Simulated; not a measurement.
Molecular dynamics of LaOsSi3

Computed with an electronic-structure code (plane waves, PAW, 420 eV cutoff): PBE, scalar-relativistic, no spin polarisation, Γ-centred 4×4×4 mesh, 0.05 eV Gaussian smearing; PAW files: the program's generated set soft_2.

The chain of runs began from a structure of the Materials Project database, expanded in volume; all values here are this work's own. Such entries can be computed or ordered models and not known phases.

A 2×1×2 supercell of the relaxed crystal (20 atoms) starts from its ideal positions with Maxwell–Boltzmann velocities for 1200 K; NVT with a Langevin thermostat, time step 1.5 fs.

```yaml
crystal:
  lattice:
    - [-4.2918619062, 4.2918619062, 10.0180749789]
    - [2.1459309531, -2.1459309531, 5.0090374894]
    - [4.2918619062, 4.2918619062, -10.0180749789]
  atoms:
    - { symbol: La, position: [0.4992097017, 0.9984194034, 0.5] }
    - { symbol: Os, position: [0.3274776712, 0.6549553424, 0.5] }
    - { symbol: Si, position: [0.2092027978, 0.4184055956, 0.5] }
    - { symbol: Si, position: [0.1305546647, 0.7611093293, 0.25] }
    - { symbol: Si, position: [0.3805546647, 0.2611093293, 0.25] }
    - { symbol: La, position: [0.4992097017, 0.9984194034, 1.0] }
    - { symbol: Os, position: [0.3274776712, 0.6549553424, 1.0] }
    - { symbol: Si, position: [0.2092027978, 0.4184055956, 1.0] }
    - { symbol: Si, position: [0.1305546647, 0.7611093293, 0.75] }
    - { symbol: Si, position: [0.3805546647, 0.2611093293, 0.75] }
    - { symbol: La, position: [0.9992097017, 0.9984194034, 0.5] }
    - { symbol: Os, position: [0.8274776712, 0.6549553424, 0.5] }
    - { symbol: Si, position: [0.7092027978, 0.4184055956, 0.5] }
    - { symbol: Si, position: [0.6305546647, 0.7611093293, 0.25] }
    - { symbol: Si, position: [0.8805546647, 0.2611093293, 0.25] }
    - { symbol: La, position: [0.9992097017, 0.9984194034, 1.0] }
    - { symbol: Os, position: [0.8274776712, 0.6549553424, 1.0] }
    - { symbol: Si, position: [0.7092027978, 0.4184055956, 1.0] }
    - { symbol: Si, position: [0.6305546647, 0.7611093293, 0.75] }
    - { symbol: Si, position: [0.8805546647, 0.2611093293, 0.75] }
basis:
  ecutwfc: 420
  ecutrho_ratio: 4
kpoints:
  mp_grid: { grid: [4, 4, 4] }
hamiltonian:
  xc: pbe
scf:
  occupations: { method: gaussian, width: 0.05 }
output:
  forces: true
  stress: true
  eigenvalues: true
md:
  timestep: 1.5
  n_steps: 30
  ensemble: nvt_langevin
  temperature: 1200
  initial_velocities: maxwell_boltzmann
  seed: 140855
```

Launched as:
```sh
dft run input.yaml --threads 8 --pin off --max-ram 12288MiB --backend cpu --events-out ev --progress --plain --runs-dir out
```

Task: How do temperature, potential energy and pressure develop over the first steps?

Result: Kinetic energy flows into the lattice: the temperature goes from 1140 K to a minimum of 554 K at 21 fs and stands at 919 K after 45 fs, with the potential energy 111 meV/atom over the start. Starting from the bottom of their wells, the modes swing together and trade kinetic for potential energy, and the thermostat adds or takes energy besides: kinetic plus potential energy has changed by 82 meV/atom at the last step. On so few atoms its random kicks make the temperature jump from step to step. The run is far too short for thermal averages. The temperature counts 3N degrees of freedom, and the pressure holds the kinetic part.

```
t (fs)  T (K)  E_pot − E_pot(0) (meV/atom)  P (GPa)  rms shift (Å)
   0.0   1140                          0.0     0.93          0.000
   3.0   1150                          3.1     1.11          0.028
   6.0   1073                         12.2     1.36          0.056
   9.0    991                         26.0     1.65          0.082
  12.0    809                         42.0     1.86          0.105
  15.0    847                         60.2     2.25          0.126
  18.0    766                         78.4     2.50          0.146
  21.0    554                         91.8     2.55          0.161
  24.0    645                        100.9     2.68          0.174
  27.0    694                        107.5     2.70          0.185
  30.0    684                        111.8     2.64          0.194
  33.0    692                        113.5     2.55          0.200
  36.0    681                        113.8     2.47          0.205
  39.0    776                        113.0     2.47          0.208
  42.0    842                        112.3     2.47          0.212
  45.0    919                        110.8     2.48          0.216
```

Positions (Å) and forces (eV/Å) at t = 36.0 fs:

```xyz
20
Lattice="-4.292 4.292 10.018 2.146 -2.146 5.009 4.292 4.292 -10.018" Properties=species:S:1:pos:R:3:forces:R:3 pbc="T T T"
La    2.237    2.182    4.999   -0.172   -0.252   -0.191
Os    2.128    2.146    1.479    1.113    0.813    1.874
Si    2.295    2.245   -0.763   -1.755    0.134   -0.276
Si    1.899    0.024    2.429    0.427   -0.255    1.199
Si    0.111    2.095    2.701   -1.362   -0.056   -0.553
La    4.419    4.370    0.075   -0.523   -0.374   -0.695
Os    4.315    4.316   -3.451    0.329   -1.625   -0.824
Si    4.256    4.012   -5.945    0.223    1.597    0.797
Si    3.844    2.157   -2.344    2.094    0.038   -1.506
Si    2.199    4.367   -2.370   -0.602   -0.236   -0.345
La   -0.093    4.372    9.996    0.502   -0.923    0.328
Os   -0.038    4.314    6.574   -0.016   -0.200    0.662
Si    0.021    4.157    4.187    0.212    0.839    0.444
Si    0.051    2.101    7.423    0.280    1.234    1.310
Si   -2.273    4.219    7.872    1.224    0.761   -1.877
La    2.176    6.518    5.022   -0.667   -0.649    0.225
Os    2.174    6.440    1.600   -0.575    0.179   -1.100
Si    2.165    6.499   -0.886    0.007   -0.850    1.234
Si    2.337    4.315    2.529   -0.306   -0.744    0.595
Si    0.030    6.153    2.770   -0.435    0.568   -1.301
```

It ran for 22 min on 8 threads of Arm Neoverse N1, with other jobs on the host, peak memory 3.4 GiB.

These numbers lack spin–orbit coupling. The k-mesh is coarse, so small energy differences aren't converged.
